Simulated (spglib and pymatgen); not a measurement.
Film: KMgH3, Pm-3m (No. 221), a = b = c = 3.9881 Å, α = β = γ = 90.00°.

Substrate: InP, F-43m (No. 216), a = b = c = 5.9039 Å, α = β = γ = 90.00°; face (110).

Problem. Find a small coincidence cell for low-index faces of KMgH3 on InP (110), and its misfit.

Solution. One answer among several that fit: lattice matching after Zur and McGill, cells up to 250 Å², about 3 % in length and 1 % in angle, strain as put on the film; geometry alone, chemistry at the interface ignored.

```csv
film face,film meshes,substrate meshes,area (Å²),side 1 (Å),side 2 (Å),angle (°),strain 1 (%),strain 2 (%)
(001),none,–,–,–,–,–,–,–
(110),9,8,197.2,11.81,16.70,90.0,-1.3,-1.3
(111),none,–,–,–,–,–,–,–
(211),none,–,–,–,–,–,–,–
```

InP: Structure: Materials Project mp-20351, relaxed with DFT.

The structure is the DFT-relaxed one (GGA, GGA+U or r2SCAN) of Materials Project entry mp-23737. (spglib and pymatgen; tolerance 0.01 Å.)
